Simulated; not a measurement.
In r²SCAN in a plane-wave PAW code, CoC$_{6}$ in the orthorhombic phase (Amm2; Pearson symbol oS14) relaxes to a = 3.527 Å, b = 7.471 Å, c = 4.335 Å. Against the elements it lies at 0.43 eV/atom, with no fitted shifts.

Electronic character: metallic (no gap). The magnetic state found is ferromagnetic. The net moment is 0.16 μB per atom.

The start of the workflow was typed in or built on a structure type; neither database checked (COD, Materials Project) lists it. Whether it is the stable phase at ambient conditions was not checked. Symmetry was held in the r²SCAN relaxation; its stability against distortions is not shown here. Spin order of the final state: ferromagnetic, the only order run, not a proven ground state. The cell computed holds one magnetic atom, so no antiferromagnetic order was within reach. Its formation energy is positive at this level, so the cell may be metastable or incomplete. Other orbital occupations within this spin state were not tried. For itinerant 3d metals, meta-GGAs of the SCAN family and hybrids are commonly reported to give too large moments. The references are the lowest solids computed at this level, not always the standard phases.

Potentials: the earlier of the program's two PAW sets. The files were generated under PBE; for other functionals the program regenerates the frozen cores, and for LDA and PBEsol the local potential too.
